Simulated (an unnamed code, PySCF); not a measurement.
A molecule has these computed properties:

* **dipole moment (PBE0/def2-TZVPD, PySCF; gas phase, geometry B3LYP-D3(BJ)/def2-TZVPD)**: 0.35 D
* **mean static polarisability (PBE/def2-TZVPD, PySCF; gas phase, geometry PBE0-D3(BJ)/def2-TZVPD)**: 50.4 bohr³
* **atomisation energy (CCSD(T)/CBS(def2-TZVPP,def2-QZVPP) + [CCSDT(Q) - CCSD(T)]/def2-QZVPP + [CCSDTQ - CCSDT(Q)]/def2-SVP, the unnamed code; electronic, to ground-state atoms. No spin-orbit coupling)**: 181.6 kcal/mol
* **dipole moment (PBE/def2-TZVPD, PySCF; gas phase, geometry PBE0-D3(BJ)/def2-TZVPD)**: 0.28 D
* **dipole moment (ωB97X/def2-TZVPD, PySCF; gas phase, geometry B3LYP-D3(BJ)/def2-TZVPD)**: 0.32 D
* **mean static polarisability (CAM-B3LYP/def2-TZVPD, PySCF; gas phase, geometry PBE0-D3(BJ)/def2-TZVPD)**: 48.0 bohr³
* **dipole moment (CAM-B3LYP/def2-TZVPD, PySCF; gas phase, geometry PBE0-D3(BJ)/def2-TZVPD)**: 0.33 D
* **mean static polarisability (PBE0/def2-TZVPD, PySCF; gas phase, geometry B3LYP-D3(BJ)/def2-TZVPD)**: 48.9 bohr³
* **mean static polarisability (ωB97X/def2-TZVPD, PySCF; gas phase, geometry B3LYP-D3(BJ)/def2-TZVPD)**: 48.0 bohr³

**Question.** Which substance is it?
A. SSn (SMILES [S]=[Sn])
B. Br2Sn (SMILES [Br][Sn][Br])
C. H3FSn (SMILES [F][SnH3])
D. H3Sn (SMILES [SnH3], multiplicity 2)

**Answer.** D, H3Sn (SMILES [SnH3], multiplicity 2). The others differ: Br2Sn (SMILES [Br][Sn][Br]) has dipole moment 3.04 D (PBE/def2-TZVPD, PySCF; gas phase, geometry PBE-D3(BJ)/def2-SVP) and mean static polarisability 94.2 bohr³ (PBE/def2-TZVPD, PySCF; gas phase, geometry PBE-D3(BJ)/def2-SVP); H3FSn (SMILES [F][SnH3]) has dipole moment 2.84 D (PBE0/def2-TZVPD, PySCF; gas phase, geometry B3LYP-D3(BJ)/def2-TZVP) and mean static polarisability 41.0 bohr³ (PBE0/def2-TZVPD, PySCF; gas phase, geometry B3LYP-D3(BJ)/def2-TZVP); SSn (SMILES [S]=[Sn]) has dipole moment 3.93 D (ωB97X/def2-TZVPD, PySCF; gas phase, geometry PBE-D3(BJ)/def2-TZVP) and dipole moment 3.26 D (PBE/def2-TZVPD, PySCF; gas phase, geometry PBE-D3(BJ)/def2-TZVP).
